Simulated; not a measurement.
Input file for the program:

Input:
```yaml
crystal:
  lattice:
    - [2.7416757877, 0.0, 0.0]
    - [-1.3708378939, 2.3743608811, 0.0]
    - [0.0, 0.0, 36.0]
  periodic: [true, true, false]
  atoms:
    - { symbol: O, position: [0.0, 0.0, 0.4331262116] }
    - { symbol: Cr, position: [0.6666666667, 0.3333333333, 0.4643278725] }
    - { symbol: C, position: [0.0, 0.0, 0.5] }
    - { symbol: Cr, position: [0.3333333333, 0.6666666667, 0.5356721275] }
    - { symbol: O, position: [0.0, 0.0, 0.5668737884] }
kpoints:
  mp_grid: { grid: [30, 30, 1] }
basis: { xc_grid: 2 }
hamiltonian:
  xc: pbe
  pseudopotentials: { kind: paw }
scf:
  occupations: { method: gaussian, width: 0.05 }
relax:
  f_tol: 0.005
  max_steps: 150
output:
  eigenvalues: true
  stress: true
  write_potential: true
  volumetric_format: []
```

Output (shortened):

```
WARN output.stress: scf.convergence.dr2_threshold = 2.5e-8 eV (the default of a walk held to its f_tol) is looser than the 5e-10 eV advised for a printed …
Pseudopotential: O, paw, valence charge 6
Pseudopotential: Cr, paw, valence charge 14
Pseudopotential: C, paw, valence charge 4
Functional definition: PBE
Crystal: 5 atoms, lattice volume = 234.350 Å³
Basis set: ecut = 420 eV, 4603 PW (Γ), exchange–correlation on 40×40×486 points (8 copies of the dense FFT grid, shifted against one another)
Bands: 27, of which v1, the nominal top of the filled ones, is band 22 counted from 1 (21 counted from 0)
Symmetry: 12 space group operations
Space group: P-3m1 (ITA 164), of the structure as read, at distance tolerance 6.2e-5 Å
k-points: 91 of 900
SCF iter   1: F=—  HF=-8141.030528 eV  |F-HF|=—  |Δ(HF+E_count)|=         —  Δρ=5.87e-3  dr2=1.42e-1  ethr=1.77e-3  ⟨swp⟩=16.1  Hψ=18053  notcnv=0
preconditioner: auto → LDOS
SCF iter   2: F=—  HF=-8141.060447 eV  |F-HF|=—  |Δ(HF+E_count)|=   2.99e-2  Δρ=8.75e-3  dr2=3.36e-1  ethr=3.22e-4  ⟨swp⟩=3.8  Hψ=6605  notcnv=0  defer=67  recentre
SCF iter   3: F=—  HF=-8141.017660 eV  |F-HF|=—  |Δ(HF+E_count)|=   4.28e-2  Δρ=3.62e-3  dr2=5.14e-2  ethr=3.22e-4  ⟨swp⟩=4.1  Hψ=4754  notcnv=0  defer=71
SCF iter   4: F=—  HF=-8141.010176 eV  |F-HF|=—  |Δ(HF+E_count)|=   7.48e-3  Δρ=5.16e-4  dr2=3.53e-4  ethr=1.17e-4  ⟨swp⟩=3.0  Hψ=5055  notcnv=0  defer=69
SCF iter   5: F=—  HF=-8141.010784 eV  |F-HF|=—  |Δ(HF+E_count)|=   6.07e-4  Δρ=1.95e-4  dr2=1.42e-4  ethr=8.02e-7  ⟨swp⟩=4.2  Hψ=6359  notcnv=0  defer=69
SCF iter   6: F=—  HF=-8141.010793 eV  |F-HF|=—  |Δ(HF+E_count)|=   9.20e-6  Δρ=2.83e-5  dr2=8.57e-7  ethr=3.23e-7  ⟨swp⟩=2.9  Hψ=4039  notcnv=0  defer=69
SCF iter   7: F=-8141.010796 eV  HF=-8141.010796 eV  |F-HF|=1.66e-7  |Δ(HF+E_count)|=   3.09e-6  Δρ=8.58e-6  dr2=1.21e-7  ethr=1.42e-9  ⟨swp⟩=25.4  Hψ=31951  notcnv=0
SCF 1 converged in 7 iterations: F = -8141.010796 eV  dr2 = 1.21e-7
  Residual-converged pass: ⟨swp⟩=1.0  Hψ=2822  notcnv=0  max |occ|·‖R‖ = 7.1e-9 eV (tolerance 1.0e-8 eV)  dr2=1.21e-7  dr2_onsite=1.38e-8  max |Δocc| = 6.1e-10
relax step   1: F+E_penalty+E_count = -8141.01079627 eV  Δ(F+E_penalty+E_count) = +0.000e0 eV  max|allowed force component| = 3.611e-1 eV/Å  Δτ_max = 0.0000 Å  (7 SCF iters, dr2 threshold 6.25e-7 eV, accepted)
Crystal: 5 atoms, lattice volume = 234.350 Å³
iter 1 solved again at ethr=9.70e-6 eV; its pass at ethr=3.10e-3 eV (dr2=4.27e-3 eV) is discarded
SCF iter   1: F=—  HF=-8141.021504 eV  |F-HF|=—  |Δ(HF+E_count)|=         —  Δρ=1.82e-3  dr2=4.10e-3  ethr=9.70e-6  ⟨swp⟩=3.0  Hψ=9764  notcnv=0  defer=69
preconditioner: auto → LDOS
SCF iter   2: F=—  HF=-8141.021272 eV  |F-HF|=—  |Δ(HF+E_count)|=   2.32e-4  Δρ=1.52e-3  dr2=4.67e-3  ethr=9.33e-6  ⟨swp⟩=3.3  Hψ=5712  notcnv=0  defer=69
SCF iter   3: F=—  HF=-8141.020495 eV  |F-HF|=—  |Δ(HF+E_count)|=   7.77e-4  Δρ=7.51e-4  dr2=1.37e-3  ethr=9.33e-6  ⟨swp⟩=3.0  Hψ=4738  notcnv=0  defer=69
SCF iter   4: F=—  HF=-8141.020384 eV  |F-HF|=—  |Δ(HF+E_count)|=   1.11e-4  Δρ=1.68e-4  dr2=1.39e-4  ethr=3.12e-6  ⟨swp⟩=2.8  Hψ=4466  notcnv=0  defer=69
SCF iter   5: F=-8141.020373 eV  HF=-8141.020372 eV  |F-HF|=1.58e-6  |Δ(HF+E_count)|=   1.21e-5  Δρ=3.40e-5  dr2=1.69e-6  ethr=1.85e-8  ⟨swp⟩=24.2  Hψ=35631  notcnv=0
SCF 2 converged in 5 iterations: F = -8141.020373 eV  dr2 = 1.69e-6
  Residual-converged pass: ⟨swp⟩=1.1  Hψ=2827  notcnv=0  max |occ|·‖R‖ = 7.0e-9 eV (tolerance 1.0e-8 eV)  dr2=1.69e-6  dr2_onsite=6.36e-7  max |Δocc| = 7.2e-10
relax step   2: F+E_penalty+E_count = -8141.02037342 eV  Δ(F+E_penalty+E_count) = -9.577e-3 eV  max|allowed force component| = 1.040e-1 eV/Å  Δτ_max = 0.0213 Å  (5 SCF iters, dr2 threshold 8.15e-6 eV, accepted)
Crystal: 5 atoms, lattice volume = 234.350 Å³
SCF iter   1: F=—  HF=-8141.021238 eV  |F-HF|=—  |Δ(HF+E_count)|=         —  Δρ=7.72e-4  dr2=7.55e-4  ethr=1.61e-5  ⟨swp⟩=3.0  Hψ=6213  notcnv=0  defer=70
preconditioner: auto → LDOS
SCF iter   2: F=—  HF=-8141.021150 eV  |F-HF|=—  |Δ(HF+E_count)|=   8.80e-5  Δρ=5.99e-4  dr2=7.02e-4  ethr=1.72e-6  ⟨swp⟩=4.0  Hψ=7277  notcnv=0  defer=70
SCF iter   3: F=—  HF=-8141.021006 eV  |F-HF|=—  |Δ(HF+E_count)|=   1.44e-4  Δρ=2.08e-4  dr2=9.68e-5  ethr=1.60e-6  ⟨swp⟩=3.2  Hψ=4945  notcnv=0  defer=70
SCF iter   4: F=—  HF=-8141.021254 eV  |F-HF|=—  |Δ(HF+E_count)|=   2.48e-4  Δρ=7.03e-5  dr2=1.73e-5  ethr=2.20e-7  ⟨swp⟩=3.2  Hψ=4796  notcnv=0  defer=70
SCF iter   5: F=—  HF=-8141.021255 eV  |F-HF|=—  |Δ(HF+E_count)|=   6.61e-7  Δρ=2.39e-5  dr2=1.14e-6  ethr=3.92e-8  ⟨swp⟩=3.0  Hψ=4500  notcnv=0  defer=70
SCF iter   6: F=-8141.021256 eV  HF=-8141.021255 eV  |F-HF|=5.95e-7  |Δ(HF+E_count)|=   6.39e-7  Δρ=4.74e-6  dr2=2.95e-8  ethr=1.54e-9  ⟨swp⟩=22.7  Hψ=29574  notcnv=0
SCF 3 converged in 6 iterations: F = -8141.021256 eV  dr2 = 2.95e-8
relax step   3: F+E_penalty+E_count = -8141.02125578 eV  Δ(F+E_penalty+E_count) = -8.824e-4 eV  max|allowed force component| = 1.149e-3 eV/Å  Δτ_max = 0.0088 Å  (6 SCF iters, dr2 threshold 6.76e-7 eV, accepted)
Crystal: 5 atoms, lattice volume = 234.350 Å³
iter 1 solved again at ethr=7.50e-11 eV; its pass at ethr=3.10e-3 eV (dr2=3.30e-8 eV) is discarded
SCF iter   1: F=—  HF=-8141.021193 eV  |F-HF|=—  |Δ(HF+E_count)|=         —  Δρ=4.92e-6  dr2=3.18e-8  ethr=7.50e-11  ⟨swp⟩=1.0  Hψ=7098  notcnv=0
preconditioner: auto → LDOS
SCF iter   2: F=—  HF=-8141.021256 eV  |F-HF|=—  |Δ(HF+E_count)|=   6.26e-5  Δρ=5.95e-6  dr2=9.64e-8  ethr=7.22e-11  ⟨swp⟩=3.0  Hψ=5593  notcnv=0
SCF iter   3: F=-8141.021256 eV  HF=-8141.021256 eV  |F-HF|=4.29e-9  |Δ(HF+E_count)|=   2.07e-8  Δρ=2.72e-6  dr2=2.34e-8  ethr=5.68e-11  ⟨swp⟩=14.6  Hψ=26873  notcnv=0
SCF 4 converged in 3 iterations: F = -8141.021256 eV  dr2 = 2.34e-8
relax step   4: F+E_penalty+E_count = -8141.02125578 eV  Δ(F+E_penalty+E_count) = -1.135e-9 eV  max|allowed force component| = 1.144e-3 eV/Å  Δτ_max = 0.0000 Å  (3 SCF iters, accepted)
WARN: The output density's exchange-correlation potential varies sharply where the density is thin …
the relaxation is at rest under the 12 symmetry operations that the run kept from its start: a minimum is not shown …
SCF converged after 3 iterations
Stability not checked: this state was not tested for a lower state beside it, because too few of the mixer's solves of this state at the end of the SCF gave a …
Free energy (F): -8141.021256 eV
Harris-Foulkes:  -8141.021256 eV  (|F-HF|=4.29e-9)
Internal energy: -8141.018322 eV  (E = F + TS)
E sigma→0 (E₀):  -8141.019789 eV
Entropy (-TS):   -0.002934 eV (-0.587 meV/atom)
Fermi energy:    -7.512870 eV
--- Per-component energies (eV) ---
  E_band       = -1313.663486
  E_kinetic    = 1121.754324
  E_local      = -194243.736104  (includes V_loc(G=0)·N_el)
  E_nonlocal   = 275.765406
  E_hartree    = 96342.940194
  E_xc         = -475.169025
  E_vxc        = -604.608130  (∫ρ·V_xc dr)
  E_paw        = -2800.048899  (= ΣΔE_a)
  E_vpaw       = -548.727719  (= ΣTr[D̂ρ^β])
  E_aug_tail   = 0.005681  (compensation charges beyond the density's cutoff)
  E_ewald      = 91637.470102
  E_smearing   = -0.002934  (= −TS)
  E_closure    =  0.000000  (closes the sum)
  Σ components = -8141.021256   (vs F -8141.021256, Δ=0.00e0)
  [band-id]    e_kinetic+e_local+e_nonlocal+2·e_hartree+e_vxc+e_vpaw+e_augmentation_tail = -1313.666155   (vs E_band -1313.663486, Δ=-2.67e-3)
--- Forces (eV/Å), atoms counted from 1 ---
  atom   1  O      0.00000000     0.00000000    -0.00114390
  atom   2  Cr     0.00000000     0.00000000    -0.00056656
  atom   3  C      0.00000000     0.00000000     0.00000000
  atom   4  Cr     0.00000000     0.00000000     0.00056656
  atom   5  O      0.00000000     0.00000000     0.00114390
  max |Σ_I F_I| component: 2.78e-17 eV/Å
--- 2D stress c σ (N/m, compression-positive) ---
       -7.517613       0.000000       0.000000
        0.000000      -7.517613       0.000000
        0.000000       0.000000       0.000000
  P = ½ c Tr σ = -7.5176 N/m
--- Band table (eV; the first three rows and the last of 91) ---
  k-point 0: bands = ["-79.7152", "-79.7006", "-51.1415", "-51.0149", "-50.8776", "-50.8776", "-50.8694", "-50.8694", "-26.5053", "-26.3901", "-20.3418", "-14.4249", "-12.1590", "-11.3955", "-11.3955", "-11.2774", "-11.2774", "-9.5645", "-9.5645", "-8.3155", …
  k-point 1: bands = ["-79.7145", "-79.7000", "-51.1404", "-51.0146", "-50.8819", "-50.8787", "-50.8737", "-50.8703", "-26.4946", "-26.3812", "-20.3276", "-14.4051", "-12.1662", "-11.4031", "-11.3832", "-11.3109", "-11.2723", "-9.6031", "-9.5929", "-8.3615", …
  k-point 2: bands = ["-79.7126", "-79.6983", "-51.1371", "-51.0136", "-50.8945", "-50.8864", "-50.8820", "-50.8727", "-26.4632", "-26.3550", "-20.2852", "-14.3469", "-12.1928", "-11.4209", "-11.4050", "-11.3474", "-11.2581", "-9.7196", "-9.6724", "-8.4605", …
  k-point 90: bands = ["-79.6448", "-79.6448", "-51.1852", "-51.1528", "-51.1276", "-51.1276", "-50.9858", "-50.9858", "-25.4623", "-25.4600", "-17.9053", "-13.5034", "-13.5034", "-12.6948", "-12.5586", "-12.5586", "-11.2874", "-11.2874", "-10.8801", …
--- Relaxed structure (4 steps of the walk, 4 accepted, 0 SCFs on fresh bases) ---
  F+E_penalty+E_count = -8141.02125578 eV   max|allowed force component| = 1.144e-3 eV/Å
  cell:  # Å, volume = 234.3502 Å³
    - [2.7416757877064017, 2.8867489949484495e-11, 0.0]
    - [-1.3708378938782009, 2.374360881080022, 0.0]
    - [0.0, 0.0, 36.0]
  atoms:
    - { symbol: O, position: [1.1724998584132661e-18, -4.689999433635954e-19, 0.4339620610149813] }
    - { symbol: Cr, position: [0.6666666666666667, 0.33333333333333326, 0.46476807374329526] }
    - { symbol: C, position: [0.0, 0.0, 0.5] }
    - { symbol: Cr, position: [0.33333333333333337, 0.6666666666666667, 0.5352319262567048] }
    - { symbol: O, position: [-1.1724998584132658e-18, 4.689999433635954e-19, 0.5660379389850188] }
```

Cost: around 2 core-minutes (rough) on shared cores.

This run is a variant of the relaxed cell: strain +2 % along x, +2 % along y, atoms relaxed. It was run without spin polarisation. Chromium layers like this one are expected to be magnetic, so the energy, stress and bands are those of a non-magnetic state, not of the ground state.

The layer was typed in or built on a layer type; whether it exists free-standing was not checked. The strained cell keeps its size and symmetry.

Potentials: the later of the program's two PAW sets.

The program is a plane-wave DFT code.
